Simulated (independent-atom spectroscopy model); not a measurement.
## CdPdF₆: ion backscattering

Material: CdPdF₆, density 5.155 g/cm³ (from a cell in the Crystallography Open Database). Simulated ion backscattering from a thin film (Rutherford cross sections with L'Ecuyer screening, mean atomic weights, no energy loss or resonances); ideal resolution, and atoms about as light as the ion give no peak.

Conditions: 0.1 MeV ¹H ions, scattering angle 160°.

```
energy (keV)  assignment  relative intensity  kinematic factor  cross section (b/sr)
        81.4           F                22.7            0.8139                  11.0
        96.4          Pd                92.3            0.9639                   268
        96.6          Cd               100.0            0.9658                   290
```
